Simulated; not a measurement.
**Question.** CoP in space group Pnma (No. 62; Co on 4c, P on 4c) is relaxed with plane-wave PAW r²SCAN. What lattice parameters of the conventional cell result?

**Answer.** a = 5.027 Å, b = 3.251 Å, c = 5.504 Å.

**Question.** Give the free coordinates with the occupied sites.

**Answer.** In one choice of origin and axes:

| atom | site | symmetry | x | y | z |
|---|---|---|---|---|---|
| Co | 4c | .m. | 0.0015 | 0.7500 | 0.1973 |
| P | 4c | .m. | 0.1914 | 0.2500 | 0.4184 |

**Question.** Is it a metal or does it have a gap at this level?

**Answer.** No gap at this level.

The first step of the workflow began from a Materials Project structure, measured or hypothetical; the Crystallography Open Database files this formula in space group No. 62, but the cells were not matched. Its standing as an ambient phase is unchecked. The r²SCAN relaxation kept the symmetry of its start; whether a distortion lowers the energy is not shown. The run is not spin-polarised.

Potentials: the later of the program's two PAW sets.
